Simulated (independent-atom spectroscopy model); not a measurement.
Model calculation of the specular X-ray reflectivity by Parratt recursion with Névot-Croce roughness and Henke factors; no beam divergence or background; θ is the grazing angle of incidence, not 2θ. Photon energy 8047.8 eV (λ = 1.5406 Å).

Q: A film of MoS₂ lies on Si (density 2.33 g/cm³, roughness 0.4 nm). What thickness, density and surface roughness give this curve?

(θ (°), log₁₀ R): (0.080, -0.01), (0.110, -0.02), (0.140, -0.02), (0.170, -0.03), (0.200, -0.04), (0.230, -0.05), (0.260, -0.07), (0.290, -0.13), (0.320, -0.57), (0.350, -0.75), (0.380, -1.31), (0.410, -1.39), (0.440, -1.34), (0.470, -2.05), (0.500, -1.87), (0.530, -1.74), (0.560, -2.25), (0.590, -2.49), (0.620, -2.10), (0.650, -2.29), (0.680, -2.97), (0.710, -2.60), (0.740, -2.43), (0.770, -2.79), (0.800, -3.31), (0.830, -2.80), (0.860, -2.75), (0.890, -3.22), (0.920, -3.50), (0.950, -3.02), (0.980, -3.04), (1.010, -3.58), (1.040, -3.67), (1.070, -3.23), (1.100, -3.31), (1.130, -3.89), (1.160, -3.84), (1.190, -3.44), (1.220, -3.55), (1.250, -4.15), (1.280, -4.02), (1.310, -3.65), (1.340, -3.77), (1.370, -4.39), (1.400, -4.20), (1.430, -3.84), (1.460, -3.97), (1.490, -4.59), (1.520, -4.38), (1.550, -4.03), (1.580, -4.16), (1.610, -4.78), (1.640, -4.57), (1.670, -4.21), (1.700, -4.34), (1.730, -4.96), (1.760, -4.75), (1.790, -4.39), (1.820, -4.52), (1.850, -5.12)

A: The curve was made with thickness 36.1 nm, density 4.77 g/cm³ and roughness 0.39 nm. In a fit the fringe spacing fixes the thickness, the fringe contrast, and the critical angle where the film's is the higher one, the density, and the decay at high angle the roughness. Three successive clear minima on this grid, from 1.49° to 1.73°, give λ/(2Δsin θ) ≈ 37 nm without a refraction correction.
